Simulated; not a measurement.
**Question.** AlV$_{2}$C in space group P6_3/mmc (No. 194; Al on 2c, V on 4f, C on 2a) is relaxed with the unnamed program at the r²SCAN level (PAW). What lattice parameters of the conventional cell result?

**Answer.** a = 2.888 Å, c = 13.117 Å.

**Question.** Give the free coordinates with the occupied sites.

**Answer.** In one choice of origin and axes:

```json
[
 {"atom": "Al", "site": "2c", "symmetry": "-6m2", "x": "0.3333", "y": "0.6667", "z": "0.2500"},
 {"atom": "V", "site": "4f", "symmetry": "3m.", "x": "0.6667", "y": "0.3333", "z": "0.0855"},
 {"atom": "C", "site": "2a", "symmetry": "-3m.", "x": "0.0000", "y": "0.0000", "z": "0.0000"}
]
```

**Question.** Is it a metal or does it have a gap at this level?

**Answer.** No gap at this level.

The r²SCAN relaxation kept the symmetry of its start. The run is not spin-polarised.

Potentials: the earlier of the program's two PAW sets. The files were generated under PBE; for other functionals the program regenerates the frozen cores, and for LDA and PBEsol the local potential too.
